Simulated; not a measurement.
Values for one crystal, relaxed and computed with r²SCAN (plane waves, PAW); other levels are named.

| Item | Value |
|---|---|
| Volume per atom | 10.43 Å³ |
| Electronic character | metallic (no gap) |
| Formation energy from the elements (no fitted shifts) | -0.32 eV/atom |
| Pressure derivative B′ | 4.9 |
| Density of states at the Fermi level | 0.42 states/eV per atom (mean over ±0.08 eV) |
| Bulk modulus (Birch–Murnaghan fit) | 228 GPa |

Question: Pick the material that matches.
A) Si3P4, I-43d (Si on 12a, P on 16c)
B) Sc3Si5, P-62c (Sc on 6g, Si on 6h, Si on 2b, Si on 2d)
C) Zr2SiN, P6_3/mmc (Zr on 4f, Si on 2d, N on 2a)
D) Co2Si, Pnma (Co on 4c, Co on 4c, Si on 4c)

Answer: D, Co2Si, Pnma (Co on 4c, Co on 4c, Si on 4c)

The r²SCAN relaxation kept the symmetry of its start. Magnetic state: ferromagnetic, chosen from 4 collinear starts compared on coarse meshes (ties went to the first, and starts can fall back to one state), not a proven ground state. Other orbital occupations within this spin state were not tried. The references are the lowest solids computed at this level, not always the standard phases.

Potentials: the earlier of the program's two PAW sets. The files were generated under PBE; for other functionals the program regenerates the frozen cores, and for LDA and PBEsol the local potential too.
